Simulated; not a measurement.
Co (dhcp (α-La type)), relaxed and computed with several functionals (plane waves, PAW).

| functional | a (Å) | c (Å) | V (Å³/atom) | B₀ by P(V) fit (GPa) | spin order and moments (μB) |
|---|---|---|---|---|---|
| LDA | 2.428 | 7.864 | 10.03 | 271 | ferromagnetic; net 1.53 per atom; largest site about 1.6 |
| PBEsol | 2.457 | 7.958 | 10.40 | 243 | ferromagnetic; net 1.60 per atom; largest site about 1.7 |
| r²SCAN | 2.473 | 8.073 | 10.69 | 218 | ferromagnetic; net 1.79 per atom; largest site about 1.9 |

Spin orders computed, not proven ground states: Co, dhcp (α-La type) with LDA ferromagnetic; Co, dhcp (α-La type) with PBEsol ferromagnetic; Co, dhcp (α-La type) with r²SCAN ferromagnetic. Not the usual ambient phase: Co, dhcp (α-La type). All cells were relaxed under the symmetry of their starts (and spin orders); stability against distortions was not tested throughout.

Potentials: the later of the program's two PAW sets.

The program is a plane-wave DFT code.
